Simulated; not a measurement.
TiO$_{2}$ in space group C2/m (No. 12; Pearson symbol mS24) under volume change, the unnamed program at the r²SCAN level (PAW), shape and atoms relaxed at each volume.

```
V (Å³/atom)  E − E(relaxed) (meV/atom)  P (GPa)  gap on the k-mesh (eV)
-----------  -------------------------  -------  ----------------------
10.828                            68.5    21.36                    3.56
11.185                            29.4    13.74                    3.44
11.542                             7.0     6.44                    3.32
11.899                             0.0     0.00                    3.22
12.256                             6.3    -5.52                    3.13
12.613                            24.0   -10.18                    3.04
12.970                            51.0   -13.87                    2.96
```

Q: What does a third-order Birch–Murnaghan fit give for V₀, B₀ and B′?

A: V₀ = 11.91 Å³/atom, B₀ = 192 GPa, B′ = 3.6.

Q: How does the gap respond to pressure near equilibrium?

A: dE_g/d ln V ≈ -3.3 eV, so dE_g/dP = −(dE_g/d ln V)/B₀ ≈ 17 meV/GPa (for the gap sampled on this mesh).

The first step of the workflow began from a Materials Project structure, measured or hypothetical; the Crystallography Open Database copy checked does not list it. It is not the phase usual at ambient conditions (space group No. 61, 136, 141). Symmetry was held in the r²SCAN relaxation; whether a distortion lowers the energy is not shown. The run is not spin-polarised.

Potentials: the earlier of the program's two PAW sets. The files were generated under PBE; for other functionals the program regenerates the frozen cores, and for LDA and PBEsol the local potential too.
